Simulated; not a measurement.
**Zn₃CdO and its competing phases**

All numbers below come from DFT PBE, scalar-relativistic, plane waves, PAW. Settings: cutoff 420 eV, Γ-centred meshes spaced at most about 0.3 Å⁻¹, and about 0.25 Å⁻¹ or finer for metals (2π included), Gaussian smearing. No spin polarisation.

The zero of energy is the elements' standard structures at the same level (O₂ as a molecule); no fitted shifts are applied.

Temperature and zero-point effects are left out.

The competitors are the elements and 6 reference phases of this chemical system (from databases or known types: CdO, CdO2, Zn5O12, ZnCdO2, ZnO, ZnO2), relaxed at the same level; other known phases may be missing.

The candidate was reached from: La3InC type (Pm-3m).

```
Zn Cd O
1.0
     4.30031    0.00000    0.00000
     0.00000    4.30031    0.00000
     0.00000    0.00000    4.30031
Zn Cd O
3 1 1
Cartesian
  2.1502 0.0000 2.1502
  2.1502 2.1502 0.0000
  0.0000 2.1502 2.1502
  0.0000 0.0000 0.0000
  2.1502 2.1502 2.1502
```

Question: Where does it stand against these competitors?

Answer: Not stable. Its formation energy is -0.094 eV/atom. The lowest competing mixture at this composition is this:

| phase | space group | source | share of atoms | ΔE_f (eV/atom) |
| --- | --- | --- | --- | --- |
| Zn | - | element | 0.4000 | -0.0039 |
| Cd | - | element | 0.2000 | -0.0060 |
| ZnO | P6_3mc (No. 186) | Materials Project | 0.4000 | -1.424 |

The lowest database cells of Zn (-0.0039) and Cd (-0.0060) lie slightly below the reference, hence the non-zero entries.

The mixture lies at -0.572 eV/atom, and the candidate lies 0.48 eV/atom above it. The candidate matches no cell in the subsets of the Crystallography Open Database and the Materials Project at hand. The margin is far too high for a likely synthesis. It has the antiperovskite type.
